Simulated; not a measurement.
An input:

Input:
```yaml
crystal:
  lattice:
    - [3.8453469053, 0.0, 0.0]
    - [-1.9226734527, 3.3301681064, 0.0]
    - [0.0, 0.0, 6.3052249052]
  atoms:
    - { symbol: Zn, position: [0.3333333333, 0.6666666667, 0.0002267895] }
    - { symbol: Zn, position: [0.6666666667, 0.3333333333, 0.5002267895] }
    - { symbol: S, position: [0.3333333333, 0.6666666667, 0.3747732105] }
    - { symbol: S, position: [0.6666666667, 0.3333333333, 0.8747732105] }
kpoints:
  mp_grid: { grid: [8, 8, 5] }
basis: { xc_grid: 2 }
hamiltonian:
  xc: pbe
  pseudopotentials: { paw: { folder: ./paw }, kind: paw }
scf:
  occupations: { method: gaussian, width: 0.01 }
relax:
  f_tol: 0.01
  max_steps: 60
  cell: { stress_tol: 0.008 }
output: { eigenvalues: true }
```

Question: How many symmetry operations and irreducible k-points will the run report?

Answer: 12 operations, 30 of 320 k-points.

Question: With a cutoff of 420 eV, how many plane waves at Γ?

Answer: 1581.

It took about 9 core-seconds (a rough figure) on shared server cores.

Space group P6_3mc (wurtzite). The cell was relaxed with PBE under the symmetry of its start.

Potentials: the earlier of the program's two PAW sets.

The program is a plane-wave DFT code.
